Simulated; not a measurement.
## Does relaxation matter for the field gradients of Cs6AlSb3?

Start: a structure deposited in the COD.

Space group P2_1/m (No. 11); a = 10.8446, b = 6.5069, c = 12.7074 Å, β = 100.95°.

```csv
site,Wyckoff,site symmetry,x,y,z
Cs1,2e,m,0.6186,0.2500,0.1741
Cs3,2e,m,0.2549,0.2500,0.2831
Cs5,2e,m,0.9576,0.2500,0.4230
Cs7,2e,m,0.5988,0.2500,0.8657
Cs9,2e,m,0.6316,0.2500,0.5190
Cs11,2e,m,0.9475,0.2500,0.0518
Al,2e,m,0.8244,0.7500,0.2209
Sb15,2e,m,0.6883,0.7500,0.3753
Sb17,2e,m,0.0701,0.7500,0.2679
Sb19,2e,m,0.7126,0.7500,0.0188
```

One atom of each set is listed.

Level of theory: DFT, PBE, plane waves and PAW (field gradients read without the response of the frozen cores, which leaves them typically 4 to 6 % off), scalar-relativistic, 420 eV cutoff, Γ-centred 3×5×3 k-points, Fermi–Dirac smearing 0.02 eV.

The largest force at the start is 0.17 eV/Å. Relaxing the ions at fixed cell moves them by 0.020 Å at most (atom 18, Sb) and 0.012 Å rms. End positions:

Cs1 (0.6195, 0.2500, 0.1748)
Cs3 (0.2549, 0.2500, 0.2831)
Cs5 (0.9575, 0.2500, 0.4223)
Cs7 (0.5978, 0.2500, 0.8653)
Cs9 (0.6311, 0.2500, 0.5186)
Cs11 (0.9470, 0.2500, 0.0521)
Al (0.8248, 0.7500, 0.2209)
Sb15 (0.6885, 0.7500, 0.3764)
Sb17 (0.0720, 0.7500, 0.2683)
Sb19 (0.7124, 0.7500, 0.0173)

```
site  moved (Å)                                             first shell before                                              first shell after  V_zz before (10²¹ V/m²)  η before
 Cs1      0.012       7 Cs at 3.88–4.42 Å, 2 Al at 3.93 Å, 5 Sb at 3.95–4.12 Å       7 Cs at 3.90–4.43 Å, 2 Al at 3.92 Å, 5 Sb at 3.95–4.12 Å                     9.73      0.78
 Cs3      0.001                       4 Sb at 3.81–4.27 Å, 8 Cs at 3.97–4.59 Å                       4 Sb at 3.80–4.25 Å, 8 Cs at 3.96–4.58 Å                     8.96      0.37
 Cs5      0.008  6 Cs at 3.82–4.70 Å, 6 Sb at 4.00–4.34 Å, 3 Al at 4.23–4.69 Å  6 Cs at 3.83–4.68 Å, 6 Sb at 4.00–4.33 Å, 3 Al at 4.22–4.70 Å                     2.92      0.25
 Cs7      0.011       5 Sb at 3.87–4.25 Å, 7 Cs at 3.88–4.49 Å, 1 Al at 4.51 Å       5 Sb at 3.87–4.24 Å, 7 Cs at 3.90–4.49 Å, 1 Al at 4.51 Å                    -5.93      0.18
 Cs9      0.006                       4 Sb at 3.80–3.95 Å, 8 Cs at 3.95–4.59 Å                       4 Sb at 3.79–3.94 Å, 8 Cs at 3.96–4.58 Å                     3.22      0.33
Cs11      0.007  6 Cs at 3.77–4.70 Å, 6 Sb at 3.96–4.30 Å, 3 Al at 4.25–4.62 Å  6 Cs at 3.77–4.68 Å, 6 Sb at 3.96–4.31 Å, 3 Al at 4.25–4.63 Å                    -1.31      0.73
  Al      0.004                                            3 Sb at 2.62–2.67 Å                                            3 Sb at 2.63–2.68 Å                     4.04      0.14
Sb15      0.014                                                 1 Al at 2.67 Å                                                 1 Al at 2.68 Å                    10.06      0.93
Sb17      0.020                                                 1 Al at 2.62 Å                                                 1 Al at 2.63 Å                   -12.65      0.52
Sb19      0.019                                                 1 Al at 2.62 Å                                                 1 Al at 2.64 Å                   -13.24      0.81
```

(1) What are V_zz and η after the relaxation?

Results:

(1) 

```json
{"site": "Cs1", "V_zz after": "9.72", "η after": "0.78", "change of V_zz": "-0.01"}
{"site": "Cs3", "V_zz after": "9.15", "η after": "0.36", "change of V_zz": "+0.19"}
{"site": "Cs5", "V_zz after": "2.90", "η after": "0.37", "change of V_zz": "-0.02"}
{"site": "Cs7", "V_zz after": "-5.89", "η after": "0.19", "change of V_zz": "+0.04"}
{"site": "Cs9", "V_zz after": "3.29", "η after": "0.30", "change of V_zz": "+0.07"}
{"site": "Cs11", "V_zz after": "-1.43", "η after": "0.50", "change of V_zz": "-0.12"}
{"site": "Al", "V_zz after": "3.95", "η after": "0.13", "change of V_zz": "-0.09"}
{"site": "Sb15", "V_zz after": "10.78", "η after": "0.87", "change of V_zz": "+0.72"}
{"site": "Sb17", "V_zz after": "-13.01", "η after": "0.61", "change of V_zz": "-0.36"}
{"site": "Sb19", "V_zz after": "-13.75", "η after": "0.88", "change of V_zz": "-0.51"}
```

The largest change of V_zz is on Sb15, from 10.06 to 10.78. In per cent, |V_zz| changes by -1 to +9 on Cs, -2 on Al, +3 to +7 on Sb (all sites that start above 0.5). Where |V_zz| stays above 0.1, η moves most on Cs11, from 0.73 to 0.50.

Without spin–orbit coupling (the program notes it for Cs and Sb) the gradients can shift by some per cent, and by up to a factor of two, as the program warns.

Time and hardware: of two timed runs behind this (inputs of 20 atoms), the shorter took 6.7 min of wall time and the longer 13 min, on one thread of AMD EPYC (Zen 3). Launch command: `dft run input.yaml --threads 1 --pin off --max-ram 3072MiB --backend cpu --events-out ev --progress --plain --runs-dir out`. The hosts were shared with other jobs. The program was a development build.
